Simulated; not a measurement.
## Data sheet: BaMoO$_{3}$ (DFT)

BaMoO3:
Space group Pm-3m (No. 221); a = 4.060 Å, b = 4.060 Å, c = 4.060 Å, α = 90.00°, β = 90.00°, γ = 90.00°

```
atom  site  symmetry       x       y       z
----  ----  --------  ------  ------  ------
Ba      1b      m-3m  0.5000  0.5000  0.5000
Mo      1a      m-3m  0.0000  0.0000  0.0000
O       3d    4/mm.m  0.0000  0.0000  0.5000
```

Space group Pm-3m (No. 221), cubic perovskite; conventional cell a = 4.0598 Å, b = 4.0598 Å, c = 4.0598 Å, α = 90.00°, β = 90.00°, γ = 90.00°.

Method: plane-wave PAW PBE. Geometry: relaxed at this level of theory. Other levels are named where they apply.

**Cell and energy**

| Item | Result |
|---|---|
| Volume per atom | 13.38 Å³ |
| Density | 6.98 g/cm³ |
| Formation energy from the elements (no fitted shifts) | -2.37 eV/atom |

**Electronic structure**

| Item | Value |
|---|---|
| Electronic character | metallic (no gap) |
| Density of states at the Fermi level | 0.41 states/eV per atom (mean over ±0.08 eV) |
| Gap with spin–orbit coupling | none (metallic) |

**Mechanics**

| Quantity | Result |
|---|---|
| Bulk modulus (Birch–Murnaghan fit) | 1770 kbar |
| Pressure derivative B′ | 4.6 |
| Elastic constants (relaxed ions, GPa) | C11 = 301, C12 = 115, C44 = 84.8 |
| Mechanical stability | stable (all eigenvalues of C positive) |
| Hill bulk and shear moduli | 177 and 88.1 GPa |
| Young's modulus | 227 GPa |
| Poisson's ratio | 0.29 |
| Debye temperature from the elastic constants | 497 K |

**Phonons**

| Property | Value |
|---|---|
| Highest zone-centre frequency | 510 cm^-1 |
| Zone-centre stability | no imaginary mode at Γ |

**Charges**

| Quantity | Value |
|---|---|
| Bader charges | Ba +1.54, Mo +2.12, O -1.22 e |

The workflow started from a Materials Project entry (that database holds measured and hypothetical structures alike); the Crystallography Open Database copy checked does not list it. Its standing as an ambient phase is unchecked. Symmetry was held in the PBE relaxation. The run is not spin-polarised. No Hubbard U is applied. As this level gives no gap, shear constants depend on the k-mesh and smearing (Fermi–Dirac, 0.1 eV here). As this level gives no gap, phonon frequencies hold no LO–TO term and depend on the k-mesh and smearing (Fermi–Dirac, 0.1 eV here). The references are the lowest solids computed at this level, not always the standard phases (solids in place of the gases). Spin–orbit coupling is left out wherever it is not named.

Potentials: the later of the program's two PAW sets.
